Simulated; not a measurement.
An input:

Input:
```yaml
crystal:
  lattice:
    - [0.0, 3.2704373167, 3.2704373167]
    - [3.2704373167, 0.0, 3.2704373167]
    - [3.2704373167, 3.2704373167, 0.0]
  atoms:
    - { symbol: Sn, position: [0.0, 0.0, 0.0] }
    - { symbol: Sn, position: [0.25, 0.25, 0.25] }
kpoints:
  mp_grid: { grid: [11, 11, 11] }
basis: { xc_grid: 2 }
hamiltonian:
  xc: pbesol
  pseudopotentials: { kind: paw }
scf:
  occupations: { method: gaussian, width: 0.1 }
relax:
  f_tol: 0.01
  max_steps: 60
  cell: { stress_tol: 0.008 }
output: { eigenvalues: true }
```

### Question
How many symmetry operations and irreducible k-points will the run report?

### Answer
48 operations, 56 of 1331 k-points.

### Question
With a cutoff of 420 eV, how many plane waves at Γ?

### Answer
1363.

It took around 9 core-seconds (rough) on shared server cores.

Space group Fd-3m (diamond). This is a known low-temperature phase of the composition, computed here at zero pressure and temperature. The PBEsol relaxation kept the symmetry of its start; whether a distortion lowers the energy is not shown. Spin–orbit coupling is left out wherever it is not named.

Potentials: the later of the program's two PAW sets.

The program is a plane-wave DFT code.
